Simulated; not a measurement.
BaHCl in space group P4/nmm (No. 129; Cl on 2c, Ba on 2c, H on 2a), PBE in a plane-wave PAW code, all energies at zero smearing, with the estimated change up to a 700 eV cutoff added, with one set of potentials and settings (totals compare only within such a set). Cell of 6 atoms (2 Cl, 2 Ba, 2 H): -14099.443 eV.

```csv
element,reference phase,E (eV/atom)
Cl,"Cmce, 4 atoms in the cell",-1079.4982
Ba,"Im-3m, 1 atoms in the cell",-5949.5401
H,"Cmce, 4 atoms in the cell",-15.8838
```

Formation energy per atom, worked out: (-14099.443 − 2×(-1079.4982) − 2×(-5949.5401) − 2×(-15.8838))/6 = -1.600 eV/atom (-154 kJ per mol of atoms), at 0 K, without zero-point energy or fitted corrections.

The workflow started from an entry of the Crystallography Open Database (COD). Its standing as an ambient phase is unchecked. The cell was relaxed with PBE under the symmetry of its start; its stability against distortions is not shown here. The references are the lowest solids computed at this level, not always the standard phases (solids in place of the gases). Scalar-relativistic: spin–orbit coupling is off unless named, which matters more the heavier the elements.

Potentials: the later of the program's two PAW sets.
